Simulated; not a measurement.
SnTeO$_{3}$:
```xyz
10
Lattice="3.2450 1.8735 4.5490 -3.2450 1.8735 4.5490 0.0000 -3.7470 4.5490" Properties=species:S:1:pos:R:3 pbc="T T T"
Sn     0.0000     0.0000     7.2428
Sn     0.0000     0.0000     0.4194
Te     0.0000     0.0000    11.0666
Te     0.0000     0.0000     4.2432
O      0.7812    -1.3122     5.3925
O      0.7458     1.3327     5.3925
O     -1.5271    -0.0204     5.3925
O     -1.7180    -1.8940     7.6670
O     -0.7812     2.4348     7.6670
O      2.4992    -0.5408     7.6670
```

A hypothetical crystal, in a cell of 165.9 Å^3. Special points in fractions of this cell's reciprocal vectors: Γ (0.000, 0.000, 0.000); T (0.500, 0.500, 0.500); H2 (0.720, 0.280, 0.500); H0 (0.500, -0.280, 0.280); L (0.500, 0.000, 0.000); S0 (0.390, -0.390, 0.000); S2 (0.610, 0.000, 0.390); F (0.500, 0.000, 0.500).

Problem. List the band energies nearest the valence-band maximum at these points for r²SCAN with spin–orbit coupling (plane waves, PAW).

Solution. In eV from the valence-band maximum; about four levels below and three above (degenerate sets whole), none deeper than 8.9 eV; points with the same levels are listed once.

```tsv
k	below	above
Γ	-0.40 -0.40 0.00 0.00	2.82 2.82 3.26 3.26
T	-0.22 -0.22 -0.22 -0.22	3.52 3.52 3.52 3.52
H2	-0.31 -0.31 -0.29 -0.29	2.95 2.95 3.05 3.05
L	-0.46 -0.46 -0.44 -0.44	3.08 3.08 3.25 3.25
S0	-0.41 -0.40 -0.20 -0.18	2.62 2.71 3.18
F	-0.25 -0.25 -0.11 -0.11	2.69 2.69 3.36 3.36
```

Space group R3c. The start of the workflow was typed in or built on a structure type; neither database checked (COD, Materials Project) lists it. Whether it is the stable phase at ambient conditions was not checked. An r²SCAN relaxation in the same space group ended in a denser cell (139.1 Å^3) with no gap, so the levels above hold only for the cell as given. Stability against distortions is not shown here.

Potentials: the later of the program's two PAW sets.
